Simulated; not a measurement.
According to r²SCAN in a plane-wave PAW code, GaIr$_{3}$C in the anti-perovskite structure (Pm-3m) relaxes to a = 4.062 Å. Ga has 12 nearest neighbours from 2.87 Å (cuboctahedral); C has 6 nearest neighbours from 2.03 Å (octahedral). Against the elements it lies at 0.37 eV/atom, with no fitted shifts.

Electronic character: metallic (no gap). Gap from r²SCAN with spin–orbit coupling: none (metallic).

The bulk modulus is 275 GPa. The relaxed-ion elastic constants in GPa are C11 = 378, C12 = 225, C44 = 26.7. The elastic constants imply a Debye temperature near 227 K.

The start of the workflow was typed in or built on a structure type; neither database checked (COD, Materials Project) lists it. Whether it is the stable phase at ambient conditions was not checked. The cell was relaxed with r²SCAN under the symmetry of its start; its stability against distortions is not shown here. No spin polarisation was allowed. Its formation energy is positive at this level, so the cell may be metastable or incomplete. As this level gives no gap, shear constants depend on the k-mesh and smearing (Fermi–Dirac, 0.1 eV here). The references are the lowest solids computed at this level, not always the standard phases. Spin–orbit coupling is left out wherever it is not named.

Potentials: the earlier of the program's two PAW sets. The files were generated under PBE; for other functionals the program regenerates the frozen cores, and for LDA and PBEsol the local potential too.
